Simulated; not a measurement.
A run. Input:

Input:
```yaml
crystal:
  lattice:
    - [2.6884121645, 0.0, 0.0]
    - [0.0, 2.6884121645, 0.0]
    - [0.0, 0.0, 3.7130332752]
  atoms:
    - { symbol: Fe, position: [0.5, 0.5, 0.5], spin: 2.88 }
    - { symbol: Pt, position: [0.0, 0.0, 0.0], spin: 0.42 }
kpoints:
  mp_grid: { grid: [15, 15, 11] }
  band_path:
    path:
      - [[0.0, 0.0, 0.0], [0.0, 0.5, 0.0], [0.5, 0.5, 0.0], [0.0, 0.0, 0.0], [0.0, 0.0, 0.5], [0.0, 0.5, 0.5], [0.5, 0.5, 0.5], [0.0, 0.0, 0.5]]  # Γ-X-M-Γ-Z-R-A-Z
      - [[0.0, 0.5, 0.0], [0.0, 0.5, 0.5]]  # X-R
      - [[0.5, 0.5, 0.0], [0.5, 0.5, 0.5]]  # M-A
    npoints: 12
basis: { xc_grid: 2 }
hamiltonian:
  xc: pbesol
  pseudopotentials: { kind: paw }
magnetization: { spin_polarized: true }
scf:
  n_extra_bands: 10
  convergence: { dr2_threshold: 0.0000000001 }
  occupations: { method: gaussian, width: 0.1 }
checkpoint: { write: metal.run }
output:
  forces: true
  stress: true
  eigenvalues: true
  cutoff_correction: 700 eV
  dos:
    e_range: [-15.0, 12.0]
    de: 0.05
    nscf_kmesh: { grid: [23, 23, 17] }
    projected: { site_lists: { cell: [Fe, Pt] } }
```

Output (shortened):

```
Pseudopotential: Fe, paw, valence charge 16
Pseudopotential: Pt, paw, valence charge 18
Functional definition: PBEsol
Crystal: 2 atoms, lattice volume = 26.836 Å³
Basis set: ecut = 420 eV, 529 PW (Γ), exchange–correlation on 36×36×50 points (8 copies of the dense FFT grid, shifted against one another)
Bands: 27, of which v1, the nominal top of the filled ones, is band 17 counted from 1 (16 counted from 0)
Symmetry: 16 space group operations
Space group: P4/mmm (ITA 123), of the structure as read, at distance tolerance 3.0e-5 Å
k-points: 216 of 2475
Starting moments: Σ|m| = 3.3 μB on 2 of 2 sites
SCF iter   1: F=—  HF=-16833.153570 eV  |F-HF|=—  |Δ(HF+E_count)|=         —  Δρ=6.53e-2 (↑3.88e-2 ↓6.53e-2)  dr2=2.51e0  dr2_m=1.56e-1  M=3.188 μB ∫|m|=3.244 μB  β_m=0.30  ethr=3.10e-3  ⟨swp⟩=4.9  Hψ=45492  notcnv=0  defer=146
Mixer restart at iter 1: flushing history
preconditioner: auto → none
SCF iter   2: F=—  HF=-16832.930871 eV  |F-HF|=—  |Δ(HF+E_count)|=   2.23e-1  Δρ=4.30e-2 (↑3.19e-2 ↓4.30e-2)  dr2=1.39e0  dr2_m=1.06e-1  M=3.197 μB ∫|m|=3.272 μB  β_m=0.61  ethr=3.10e-3  ⟨swp⟩=2.0  Hψ=17600  notcnv=0  defer=1735
SCF iter   3: F=—  HF=-16833.532476 eV  |F-HF|=—  |Δ(HF+E_count)|=   6.02e-1  Δρ=5.71e-2 (↑4.85e-2 ↓5.71e-2)  dr2=3.06e0  dr2_m=1.17e-2  M=3.313 μB ∫|m|=3.425 μB  β_m=0.42  ethr=3.10e-3  ⟨swp⟩=3.1  Hψ=22569  notcnv=0  defer=1753
SCF iter   4: F=—  HF=-16833.053602 eV  |F-HF|=—  |Δ(HF+E_count)|=   4.79e-1  Δρ=6.96e-3 (↑6.96e-3 ↓5.83e-3)  dr2=8.09e-3  dr2_m=5.99e-3  M=3.221 μB ∫|m|=3.347 μB  β_m=0.60  ethr=3.10e-3  ⟨swp⟩=2.7  Hψ=21722  notcnv=0  defer=1839
SCF iter   5: F=—  HF=-16833.073314 eV  |F-HF|=—  |Δ(HF+E_count)|=   1.97e-2  Δρ=3.27e-3 (↑3.27e-3 ↓9.44e-4)  dr2=3.18e-3  dr2_m=3.99e-4  M=3.216 μB ∫|m|=3.355 μB  β_m=0.70  ethr=2.38e-5  ⟨swp⟩=2.1  Hψ=22438  notcnv=0  defer=1759
SCF iter   6: F=—  HF=-16833.074424 eV  |F-HF|=—  |Δ(HF+E_count)|=   1.11e-3  Δρ=6.78e-4 (↑6.78e-4 ↓3.88e-4)  dr2=2.44e-4  dr2_m=2.17e-5  M=3.214 μB ∫|m|=3.356 μB  β_m=0.81  ethr=9.34e-6  ⟨swp⟩=2.3  Hψ=15293  notcnv=0  defer=1760
SCF iter   7: F=—  HF=-16833.074530 eV  |F-HF|=—  |Δ(HF+E_count)|=   1.06e-4  Δρ=1.55e-4 (↑1.55e-4 ↓1.54e-4)  dr2=2.03e-5  dr2_m=5.42e-7  M=3.214 μB ∫|m|=3.357 μB  β_m=0.75  ethr=7.18e-7  ⟨swp⟩=1.4  Hψ=12177  notcnv=0  defer=1760
SCF iter   8: F=—  HF=-16833.074523 eV  |F-HF|=—  |Δ(HF+E_count)|=   6.43e-6  Δρ=3.59e-5 (↑2.06e-5 ↓3.59e-5)  dr2=4.09e-7  dr2_m=1.41e-7  M=3.214 μB ∫|m|=3.357 μB  β_m=0.86  ethr=5.97e-8  ⟨swp⟩=2.4  Hψ=15683  notcnv=0  defer=1760
SCF iter  13: F=-16833.074524 eV  HF=-16833.074524 eV  |F-HF|=3.64e-12  |Δ(HF+E_count)|=  2.18e-11  Δρ=1.16e-7 (↑5.76e-8 ↓1.16e-7)  dr2=7.79e-12  dr2_m=2.66e-13  M=3.214 μB ∫|m|=3.357 μB  ethr=1.00e-12  ⟨swp⟩=7.2  Hψ=49874  notcnv=0
SCF 1 converged in 13 iterations: F = -16833.074524 eV  dr2 = 7.79e-12
NSCF: frozen V_eff on 111 k-points
NSCF: frozen V_eff on 702 k-points
SCF converged after 13 iterations
Magnetization: 3.2143 μB (18.6071 up, 15.3929 down)
Absolute magnetization: 3.3580 μB (∫|ρ↑−ρ↓|, with the PAW one-centre terms)
Spin contamination: 0.0795 ħ² per cell (⟨S²⟩ above its minimum at these occupations)
Per-site moments (μB) at R_I (Å): [(2.8841340884109115, 1.0960734347251158), (0.37888377675137425, 1.0960734347251158)]
Free energy (F): -16833.074524 eV
Harris-Foulkes:  -16833.074524 eV  (|F-HF|=3.64e-12)
Internal energy: -16833.069201 eV  (E = F + TS)
E sigma→0 (E₀):  -16833.071863 eV
Entropy (-TS):   -0.005322 eV (-2.661 meV/atom)
Estimated correction to a cutoff of 700 eV: -0.005137 eV
Fermi energy:    21.106672 eV
--- Per-component energies (eV) ---
  E_band       = -349.727611
  E_kinetic    = 986.181300
  E_local      = -3579.717531  (includes V_loc(G=0)·N_el)
  E_nonlocal   = 425.779747
  E_hartree    = 1431.293917
  E_xc         = -377.344628
  E_vxc        = -453.671810  (∫ρ·V_xc dr)
  E_paw        = -10652.837927  (= ΣΔE_a)
  E_vpaw       = -590.888279  (= ΣTr[D̂ρ^β])
  E_aug_tail   = 0.000995  (compensation charges beyond the density's cutoff)
  E_ewald      = -5066.891258
  E_core_change = 0.466183  (= ΣΔE_core)
  E_smearing   = -0.005322  (= −TS)
  E_closure    = 0.000000  (closes the sum)
  Σ components = -16833.074524   (vs F -16833.074524, Δ=0.00e0)
  [band-id]    e_kinetic+e_local+e_nonlocal+2·e_hartree+e_vxc+e_vpaw+e_augmentation_tail = -349.727743   (vs E_band -349.727611, Δ=-1.32e-4)
--- Forces (eV/Å), atoms counted from 1 ---
  atom   1  Fe     0.00000000     0.00000000     0.00000000
  atom   2  Pt     0.00000000     0.00000000     0.00000000
  max |Σ_I F_I| component: 0.00e0 eV/Å
--- Stress (GPa, compression-positive) ---
        0.002628       0.000000       0.000000
        0.000000       0.002628       0.000000
        0.000000       0.000000       0.011598
  P = ⅓ Tr σ = 0.0056 GPa (0.056 kbar)
--- Band table (eV; the first three rows and the last of 432) ---
  k-point 0 ↑: bands = ["-77.6859", "-67.3801", "-33.7171", "-33.4255", "-33.4255", "-31.8455", "-31.7377", "-31.7377", "11.1696", "14.4913", "14.6492", "17.6220", "17.6220", "18.1250", "19.0891", "19.2172", "20.6624", "20.8171", "20.8171", "23.1454", …
  k-point 1 ↑: bands = ["-77.6859", "-67.3801", "-33.7158", "-33.4252", "-33.4252", "-31.8478", "-31.7381", "-31.7381", "11.2734", "14.5383", "14.6787", "17.6658", "17.6658", "18.0776", "19.1077", "19.1640", "20.6399", "20.7141", "20.7141", "22.6379", …
  k-point 2 ↑: bands = ["-77.6858", "-67.3801", "-33.7124", "-33.4245", "-33.4245", "-31.8540", "-31.7389", "-31.7389", "11.5740", "14.6690", "14.7618", "17.7965", "17.7965", "17.9468", "19.0135", "19.1606", "20.4303", "20.4303", "20.5769", "21.4757", …
  k-point 215 ↓: bands = ["-77.4135", "-64.0701", "-31.7738", "-31.7731", "-31.5099", "-30.3779", "-30.3587", "-30.3581", "14.9278", "16.2344", "16.2700", "18.7179", "19.5635", "19.6535", "19.8906", "21.8632", "22.0801", "22.9515", "27.9432", "28.7671", …
```

Cost: roughly 80 core-seconds on shared cores.

The cell was relaxed with PBEsol under the symmetry of its start. The final state is ferromagnetic, chosen from 5 collinear starts compared on coarse meshes (ties went to the first, and starts can fall back to one state), not a proven ground state: on those meshes the antiferromagnet with Fe layers alternating along c came out slightly lower, nearly a tie. Textbook magnetic order: ferromagnetic. Spin–orbit coupling is left out wherever it is not named.

Potentials: the later of the program's two PAW sets.

The program is a plane-wave DFT code.
